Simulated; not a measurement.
Eu:
```yaml
crystal:
  lattice:
    - [-2.13371, 2.13371, 2.13371]
    - [2.13371, -2.13371, 2.13371]
    - [2.13371, 2.13371, -2.13371]
  atoms:
    - { symbol: Eu, position: [0.00000, 0.00000, 0.00000], spin: 7.2 }
```

Relaxed with PBE+D3(BJ). Special points in fractions of this cell's reciprocal vectors: Γ (0.000, 0.000, 0.000); H (0.500, -0.500, 0.500); N (0.000, 0.000, 0.500); P (0.250, 0.250, 0.250).

Question: List the band energies nearest the Fermi level at these points for DFT-PBE+D3(BJ) with PAW potentials.

Answer: In eV from the Fermi level; about four levels below and three above (degenerate sets whole), none deeper than 8.9 eV; points with the same levels are listed once.

```tsv
k	below	above
Γ ↑	-0.38 -0.38 -0.38 -0.34	1.90 1.90 1.90
H ↑	-0.52 -0.52 -0.52 -0.33 -0.33 -0.33	5.55 5.55 5.55
N ↑	-0.40 -0.39 -0.38 -0.36	0.38 1.12 3.70
P ↑	-0.49 -0.49 -0.49 -0.40 -0.40 -0.40	0.13 0.13 0.13
Γ ↓	-3.69	2.92 2.92 2.92
H ↓	-0.51 -0.51	3.89 3.89 3.89
N ↓	-1.03	1.28 1.85 3.76
P ↓	–	0.98 0.98 0.98
```

Space group Im-3m (bcc (W type)). Symmetry was held in the PBE+D3(BJ) relaxation. The final state is ferromagnetic, chosen from 3 collinear starts compared on coarse meshes (ties went to the first, and starts can fall back to one state), not a proven ground state. Textbook magnetic order: helical. The volume lies over 15 % below that of the usual cell of this phase: another minimum, or an error of the functional. Caveat: open 4f shells can settle in a state that is not the lowest. No Hubbard U is applied. The pairwise dispersion correction was not fitted to metals. Scalar-relativistic: spin–orbit coupling is off unless named, which matters more the heavier the elements.

Potentials: the later of the program's two PAW sets.
